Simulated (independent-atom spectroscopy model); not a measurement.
Calculated thin-foil intensities (RBEB ionisation, xraylib yields and rates) for an ideal detector. Only a fixed set of main lines is modelled (Kα, Kβ; from Sc Lℓ, Lη, Lα, Lβ1-4,6,15, Lγ1-3; from Gd Mα and Mβ, which are rough), and Siegbahn partners within 80 eV are merged at their weighted mean. Lines under 0.5 % are left out. Conditions: 100 keV beam, spectrum up to 40 keV.

Q: Which composition gives this spectrum?

```tsv
energy (keV)	relative intensity
0.811	5.3
0.831	1.3
0.929	85.7
0.949	22.0
1.022	4.3
1.405	100.0
1.449	34.2
2.905	1.5
3.286	41.2
3.487	16.1
3.559	4.1
3.714	4.5
3.922	1.8
4.160	0.79
6.151	3.1
6.944	72.5
7.058	0.84
7.745	5.9
7.811	31.3
7.909	0.74
7.939	8.1
8.041	71.1
8.189	12.3
8.905	9.5
9.088	5.5
9.412	3.4
24.002	3.1
24.210	5.7
27.263	1.6
```

In this model the signal per atom, relative to the largest, is 0.857 for the peak at 0.929, 1.00 for the peak at 1.405, 0.823 for the peak at 3.286.

A. Er₂In₃Cu
B. Er₂InCu₂
C. ErInCu
D. ErInCu₄

A: B. Assignments: 0.811 Cu Lℓ, 0.831 Cu Lη, 0.929 Cu Lα1,2, 0.949 Cu Lβ1, 1.022 Cu Lβ3,4, 1.405 Er Mα1,2, 1.449 Er Mβ, 2.905 In Lℓ, 3.286 In Lα1,2, 3.487 In Lβ1, 3.559 In Lβ3,4, 3.714 In Lβ2,15, 3.922 In Lγ1, 4.160 In Lγ2,3, 6.151 Er Lℓ, 6.944 Er Lα1,2, 7.058 Er Lη, 7.745 Er Lβ4, 7.811 Er Lβ1, 7.909 Er Lβ6, 7.939 Er Lβ3, 8.041 Cu Kα1,2, 8.189 Er Lβ2,15, 8.905 Cu Kβ1,3, 9.088 Er Lγ1, 9.412 Er Lγ2,3, 24.002 In Kα2, 24.210 In Kα1, 27.263 In Kβ1,3. Intensity over signal per atom gives Cu 85.7/0.857 ≈ 100, Er 100.0/1.00 ≈ 100, In 41.2/0.823 ≈ 50, in the ratio 2 : 2 : 1.
